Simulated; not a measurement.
# Relaxation of Zr2Bi

Computed with DFT r2SCAN, scalar-relativistic, plane waves, PAW. Run with 500 eV cutoff, 6×6×8 k-mesh, Gaussian smearing of 0.10 eV, no spin polarisation.

What was changed in Zr2N: N → Bi on all its sites, cell and atoms relaxed.

Spin–orbit coupling is left out, which can shift energies with elements as heavy as these.

Command:

```bash
dft run input.yaml --threads 1 --pin off --max-ram 2560MiB --backend cpu --events-out ev --progress --plain --runs-dir out
```

Input:

```yaml
crystal:
  lattice:
    - [6.6270958615, 0.0, 0.0]
    - [0.0, 6.6270958615, 0.0]
    - [0.0, 0.0, 4.1811384859]
  atoms:
    - { symbol: Zr, position: [0.2966215778, 0.2966215778, 0.0] }
    - { symbol: Zr, position: [0.7033784222, 0.7033784222, 0.0] }
    - { symbol: Zr, position: [0.7966215778, 0.2033784222, 0.5] }
    - { symbol: Zr, position: [0.2033784222, 0.7966215778, 0.5] }
    - { symbol: Bi, position: [0.0, 0.0, 0.0] }
    - { symbol: Bi, position: [0.5, 0.5, 0.5] }
basis:
  ecutwfc: 500
kpoints:
  mp_grid: { grid: [6, 6, 8] }
hamiltonian:
  xc: r2scan
scf:
  occupations: { method: gaussian, width: 0.1 }
output:
  forces: true
  stress: true
  eigenvalues: true
relax:
  adjacent_minimum: "off"
  f_tol: 0.01
  max_steps: 60
  cell: { stress_tol: 0.1 }
```

F is the free energy. Steps run on the plane waves of an earlier cell, but the last one, and at times one on the way, on a freshly chosen basis, so a repeated geometry can differ a little in energy.

Steps:

| step | F − F(1) (eV) | largest force component (eV/Å) | V (Å³/atom) | P (GPa) |
| --- | --- | --- | --- | --- |
| 1 | 0.0000 | 0.023 | 30.605 | 0.01 |
| 2 | 0.0002 | 0.036 | 30.627 | -0.02 |
| 3 | -0.0002 | 0.001 | 30.613 | 0.00 |
| 4 | -0.0002 | 0.001 | 30.613 | 0.00 |

Relaxed structure:

```cif
data_structure
_symmetry_space_group_name_H-M 'P 1'
_symmetry_Int_Tables_number 1
_cell_length_a 6.6247
_cell_length_b 6.6247
_cell_length_c 4.1853
_cell_angle_alpha 90.000
_cell_angle_beta 90.000
_cell_angle_gamma 90.000
_cell_volume 183.68
loop_
_atom_site_label
_atom_site_type_symbol
_atom_site_fract_x
_atom_site_fract_y
_atom_site_fract_z
_atom_site_occupancy
Zr1 Zr 0.29699 0.29699 0.00000 1
Zr2 Zr 0.70301 0.70301 0.00000 1
Zr3 Zr 0.79699 0.20301 0.50000 1
Zr4 Zr 0.20301 0.79699 0.50000 1
Bi1 Bi 0.00000 0.00000 0.00000 1
Bi2 Bi 0.50000 0.50000 0.50000 1
```

Symmetry: P4_2/mnm, No. 136, tetragonal system. The conventional cell has a = 6.625 Å, b = 6.625 Å, c = 4.185 Å, α = 90.00°, β = 90.00°, γ = 90.00°. Zr (site symmetry m2m) has 3 Bi at 2.78 to 2.83 Å as nearest neighbours. Bi (site symmetry mmm) has 6 Zr at 2.78 to 2.83 Å as nearest neighbours.

The run converged. The run took 6.5 min on 1 thread of Intel(R) Xeon(R) Processor @ 2.50GHz (Skylake/Cascade Lake), on a shared host, peak memory 1 GiB.